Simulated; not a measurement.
B$_{2}$Ir in space group P6/mmm (No. 191; Ir on 1a, B on 2d), a = b = 3.098 Å, c = 3.182 Å, α = β = 90.00°, γ = 120.00°.

Relaxed with PBEsol.

Problem. Decompose the optical modes at the zone centre into irreducible representations, and say which are infrared and Raman allowed.

Solution. Point group 6/mmm: Γ_opt = A2u + B1g + E1u + E2g. Infrared: A2u, E1u. Raman: E2g.

Problem. Assign frequencies (DFPT, PBEsol (plane waves, PAW)).

Solution. E1u 181i, A2u 115, B1g 434, E2g 641 cm⁻¹.

Subscripts of B labels follow the axes of the standard setting.

The cell is a constructed one: a structure type filled with these elements; neither database checked (COD, Materials Project) lists it. Its standing as an ambient phase is unchecked. Symmetry was held in the PBEsol relaxation. At this level the phase is dynamically unstable (imaginary phonons). No spin polarisation was allowed. As this level gives no gap, phonon frequencies hold no LO–TO term and depend on the k-mesh and smearing (Fermi–Dirac, 0.1 eV here). Scalar-relativistic: spin–orbit coupling is off unless named, which matters more the heavier the elements.

Potentials: the earlier of the program's two PAW sets. The files were generated under PBE; for other functionals the program regenerates the frozen cores, and for LDA and PBEsol the local potential too.
